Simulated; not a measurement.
Ta:
```yaml
crystal:
  lattice:
    - [2.73487, 0.00000, 0.00000]
    - [-1.36744, 2.36847, 0.00000]
    - [0.00000, 0.00000, 26.00000]
  atoms:
    - { symbol: Ta, position: [0.00000, 0.00000, 0.50000] }
```
Free-standing layer in the xy plane with vacuum along z and no interaction between images.

Relaxed with PBE.

### Question
All from plane-wave PAW PBE, unless another level is named. Give the electronic character.

### Answer
metallic.

### Question
Next, the work function?

### Answer
5.08 eV.

### Question
Next, the gap with spin–orbit coupling?

### Answer
none.

Space group P6/mmm (flat triangular-type). The layer was typed in or built on a layer type; whether it exists free-standing was not checked. It is flat by the symmetry kept. The PBE relaxation kept the symmetry of its start; whether a distortion lowers the energy is not shown. The workflow began spin-polarised and lost its moments. The cell computed holds one atom, so no antiferromagnetic order was within reach. Spin–orbit coupling is left out wherever it is not named.

Potentials: the later of the program's two PAW sets.
